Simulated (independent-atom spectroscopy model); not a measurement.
Electron backscattering and penetration of CeCo₁₂B₆

Material: CeCo₁₂B₆, density 8.105 g/cm³ (from a DFT-relaxed cell). Monte Carlo simulation with 6000 electron tracks, free-atom Dirac elastic cross sections and the Joy-Luo stopping power; no straggling, secondaries or channelling.

Beam tilt 70° from the normal.

```tsv
beam (keV)	backscatter coefficient	mean exit energy / beam energy	depth holding 99 % of tracks (nm)	median deposition depth (nm)	radius holding 90 % of exits (nm)
10	0.57	0.80	310	77	200
15	0.58	0.81	590	150	380
50	0.59	0.82	4500	1200	2800
```

Run: 1.4 s of CPU time on 1 thread of Intel(R) Xeon(R) Processor @ 2.60GHz (shared host), peak memory 0.87 GiB.
